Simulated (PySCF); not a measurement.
# Data sheet of HCu (SMILES [CuH])

**Molecular properties.** Dipole moment: 2.64 D (B3LYP/def2-TZVPD, PySCF) [1]. Dipole moment: 4.17 D (HF/def2-TZVPD, PySCF) [1]. Dipole moment: 2.31 D (PBE/def2-TZVPD, PySCF) [1]. Dipole moment: 3.06 D (ωB97X/def2-TZVPD, PySCF) [1]. Highest occupied level: -6.56 eV (B3LYP/def2-TZVPD, PySCF) [1]. Highest occupied level: -9.12 eV (HF/def2-TZVPD, PySCF) [1]. Highest occupied level: -5.47 eV (PBE/def2-TZVPD, PySCF) [1]. Highest occupied level: -9.09 eV (ωB97X/def2-TZVPD, PySCF) [1]. Mean static polarisability: 32.2 bohr³ (B3LYP/def2-TZVPD, PySCF) [1]. Mean static polarisability: 27.6 bohr³ (HF/def2-TZVPD, PySCF) [1]. Mean static polarisability: 34.1 bohr³ (PBE/def2-TZVPD, PySCF) [1]. Mean static polarisability: 31.1 bohr³ (ωB97X/def2-TZVPD, PySCF) [1]. Orbital gap: 4.18 eV (B3LYP/def2-TZVPD, PySCF) [1]. Orbital gap: 9.44 eV (HF/def2-TZVPD, PySCF) [1]. Orbital gap: 2.55 eV (PBE/def2-TZVPD, PySCF) [1]. Orbital gap: 8.92 eV (ωB97X/def2-TZVPD, PySCF) [1].

[1] gas phase, geometry PBE0-D3(BJ)/def2-TZVPD.

Each value carries the errors of the level beside it; levels differ from row to row.
